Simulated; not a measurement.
# How far is this Mg₃Be from the hull?

The calculation used an electronic-structure code, DFT PBE, scalar-relativistic, plane waves, PAW. Settings: cutoff 420 eV, Γ-centred meshes spaced at most about 0.3 Å⁻¹, and about 0.25 Å⁻¹ or finer for metals (2π included), Gaussian smearing. No spin polarisation.

Formation energies are uncorrected and refer to the elements' standard structures at the same level.

All energies are static (0 K, no zero-point motion).

The competitors are the elements and 2 reference phases of this chemical system (from databases or known types: MgBe, MgBe13), relaxed at the same level; other known phases may be missing.

The candidate was reached from: random cell.

```xyz
4
Lattice="0.0000 3.3330 3.3330 3.3330 0.0000 3.3330 3.3330 3.3330 0.0000" Properties=species:S:1:pos:R:3 pbc="T T T"
Mg    4.9995    4.9995    4.9995
Mg    1.6665    1.6665    1.6665
Mg    0.0000    0.0000    0.0000
Be    3.3330    3.3330    3.3330
```

Question: Is it stable, and against what?

Answer: Not stable. Its formation energy is 0.297 eV/atom. The lowest competing mixture at this composition is this:

```csv
phase,space group,source,share of atoms,ΔE_f (eV/atom)
Mg,-,element,0.7500,-0.0019
Be,-,element,0.2500,0.000
```

The lowest database cell of Mg (-0.0019) lies slightly below the reference, hence the non-zero entry.

The mixture lies at -0.001 eV/atom, and the candidate lies 0.30 eV/atom above it. The candidate matches no cell in the subsets of the Crystallography Open Database and the Materials Project at hand. The margin is far too high for a likely synthesis. It has the BiF3 (D0_3) type.
